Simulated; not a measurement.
Cu$_{3}$Au (Cu3Au type)

```
Cu3Au
1.0
    3.73477     0.00000     0.00000
    0.00000     3.73477     0.00000
    0.00000     0.00000     3.73477
Cu Au
3 1
Direct
  0.00000   0.50000   0.50000
  0.50000   0.50000   0.00000
  0.50000   0.00000   0.50000
  0.00000   0.00000   0.00000
```

The slice is a {210} plane (indices of the conventional cell) through the point (0.000, 0.500, 0.500) (fractional), spanned by u = [100] and v = [021] in vectors of this cell: u (3.73 Å) and v (8.35 Å, at 90° to u). It covers one period; positions are fractions (u, v).

Calculation: r2SCAN (plane waves to 500 eV, PAW, scalar-relativistic). k mesh 13×13×13. Near the nuclei the fields are pseudised (PAW); where an atom keeps semicore shells as valence, they peak there. Cu3Au is run without spin polarisation. Cu3Au was relaxed with its symmetry unable to fall. Spin-orbit coupling is left out, though Au is heavy.

Task: Sketch the electrostatic potential energy of an electron, from the cell's mean on this plane as a map.

Result: 
```tsv
v \ u	0.00	0.14	0.29	0.43	0.57	0.71	0.86
0.94	x	x	8.6	10.9	10.9	8.6	x
0.84	8.7	9.6	8.8	x	x	8.8	9.6
0.75	x	<4.0	7.5	x	x	7.5	<4.0
0.66	x	<4.0	9.1	9.6	9.6	9.1	<4.0
0.56	10.0	9.8	x	x	x	x	9.8
0.47	11.4	10.3	x	x	x	x	10.3
0.38	<4.0	5.5	8.9	6.8	6.8	8.9	5.5
0.28	x	<4.0	8.0	7.5	7.5	8.0	<4.0
0.19	7.4	8.8	7.9	x	x	7.9	8.8
0.09	x	x	9.5	9.4	9.4	9.5	x
0.00	x	x	6.9	11.8	11.8	6.9	x
```

Values: electrostatic potential energy of an electron, from the cell's mean, in eV. Points within 1 Å of a nucleus are blanked (x), as the pseudised field means little there. Values under 4 eV are set to 4. The zero, the cell's mean, hangs on the PAW cores.
